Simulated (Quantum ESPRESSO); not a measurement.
# ¹¹⁹Sn Mössbauer quadrupole splitting in SnH8(NCl3)2

```
CELL_PARAMETERS angstrom
      0.00000     4.94457     5.09441
      4.94457     0.00000     5.09441
      4.94457     4.94457     0.00000
ATOMIC_POSITIONS crystal
  Sn 0.00000 0.00000 0.00000
  H  0.31209 0.07100 0.30846
  H  0.68791 0.92900 0.69154
  H  0.69154 0.69154 0.68791
  H  0.30846 0.30846 0.31209
  H  0.07100 0.31209 0.30846
  H  0.92900 0.68791 0.69154
  H  0.69154 0.69154 0.92900
  H  0.30846 0.30846 0.07100
  N  0.25000 0.25000 0.25000
  N  0.75000 0.75000 0.75000
  Cl 0.24837 0.75163 0.24837
  Cl 0.75163 0.24837 0.75163
  Cl 0.24837 0.75163 0.75163
  Cl 0.75163 0.24837 0.24837
  Cl 0.24256 0.24256 0.75744
  Cl 0.75744 0.75744 0.24256
```
The cell was made here from a computed Materials Project entry: strained by +2 % along the cube axis and by -1 % across it, atoms relaxed (PBE without dispersion, pw.x of a modified build of Quantum ESPRESSO, symmetry kept). The parent is SnH8(NCl3)2 in Fm-3m; whether this form has been observed was not checked. Stability against distortions was not tested.

Cores are frozen. Against all-electron runs on small test molecules, this scheme's |Vzz| missed by −3 to +1 % on H, −3 to −9 % on Cl. Sn had no test against all-electron runs. Spin–orbit coupling is left out, a limit on Sn.

Question: Which quadrupole splittings follow from a PBE PAW density (pw.x of Quantum ESPRESSO, JTH datasets) with the all-electron reconstruction of Petrilli and co-workers (30 Ha, k-mesh 4×4×4 through Γ), with |Q| = 0.132 barn for the excited I = 3/2 Mössbauer level and E_γ = 23.875 keV? Use Δ = ½|eQVzz|(1 + η²/3)^½ c/E_γ, as seen without magnetic splitting.

Answer: 
| site | Vzz (10²¹ V/m²) | η | Δ (mm/s) |
|---|---|---|---|
| Sn (atom 1) | 1.24 | 0.00 | 0.10 |
